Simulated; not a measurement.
Relaxed TiPbO₃ (tetragonal-perovskite type, space group P4mm):

```
CELL_PARAMETERS angstrom
      3.83823     0.00000     0.00000
      0.00000     3.83823     0.00000
      0.00000     0.00000     4.78543
ATOMIC_POSITIONS crystal
  Ti 0.50000 0.50000 0.48123
  Pb 0.00000 0.00000 0.04021
  O  0.50000 0.50000 0.84479
  O  0.50000 0.00000 0.36989
  O  0.00000 0.50000 0.36989
```

In this cell atom 3 (O, nearest neighbour Ti at 1.740 Å; its periodic images, 3.8 Å or more away, move with it) is moved by s along Cartesian [110], unit vector (0.707, 0.707, 0.000); all other atoms and the cell stay fixed.

Computed with PBE (plane waves to 420 eV, PAW, scalar-relativistic). k mesh 7×7×6 (Γ-centred), Fermi-Dirac smearing 0.05 eV. Energies are smeared free energies. Spin-orbit coupling is left out, though Pb is heavy. The PAW data are the program's earlier set. TiPbO3 is run without spin polarisation. TiPbO3 was relaxed with its symmetry unable to fall. The zero of ΔE is the undisplaced structure.

Successive frames, forces in eV/Å:

| frame | ΔE (meV/cell) | F on Ti1 | F on Pb2 | F on O3 | F on O4 | F on O5 |
|---|---|---|---|---|---|---|
| s = 0.170 Å | 42.2 | (0.266, 0.266, 0.157) | (-0.038, -0.038, -0.028) | (-0.359, -0.359, -0.149) | (0.049, 0.081, 0.010) | (0.081, 0.049, 0.010) |
| s = 0.136 Å | 26.8 | (0.211, 0.211, 0.101) | (-0.033, -0.033, -0.017) | (-0.283, -0.283, -0.096) | (0.039, 0.065, 0.006) | (0.065, 0.039, 0.006) |
| s = 0.102 Å | 15.0 | (0.157, 0.157, 0.056) | (-0.026, -0.026, -0.009) | (-0.209, -0.209, -0.054) | (0.029, 0.049, 0.003) | (0.049, 0.029, 0.003) |
| s = 0.068 Å | 6.6 | (0.104, 0.104, 0.024) | (-0.018, -0.018, -0.003) | (-0.138, -0.138, -0.023) | (0.020, 0.033, 0.001) | (0.033, 0.020, 0.001) |

**Question.** What are the energy and the forces in the next frame, s = 0.034 Å?

**Answer.** ΔE (meV/cell) = 1.7.

```tsv
atom	Fx	Fy	Fz
Ti1	0.052	0.052	0.004
Pb2	-0.009	-0.009	0.001
O3	-0.069	-0.069	-0.005
O4	0.010	0.016	0.000
O5	0.016	0.010	0.000
```

(For displaced atoms, the force is minus the slope of the energy, and its curvature is a force constant, which sets phonon frequencies.)
